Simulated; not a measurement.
Zr₃O in space group R-3c (No. 167; Zr on 18e, O on 6b) is relaxed with r²SCAN in a plane-wave PAW code. What lattice parameters of the conventional cell result?

a = 5.657 Å, c = 15.580 Å.

Give the free coordinates with the occupied sites.

In one choice of origin and axes:

```
atom  site  symmetry       x       y       z
----  ----  --------  ------  ------  ------
Zr     18e        .2  0.3419  0.3419  0.2500
O       6b       -3.  0.0000  0.0000  0.0000
```

Is it a metal or does it have a gap at this level?

No gap at this level.

The workflow started from a Materials Project entry (that database holds measured and hypothetical structures alike); the Crystallography Open Database files this formula in space group No. 167, but the cells were not matched. Its standing as an ambient phase is unchecked. The r²SCAN relaxation kept the symmetry of its start; whether a distortion lowers the energy is not shown. The run is not spin-polarised. Spin–orbit coupling is left out wherever it is not named.

Potentials: the later of the program's two PAW sets.
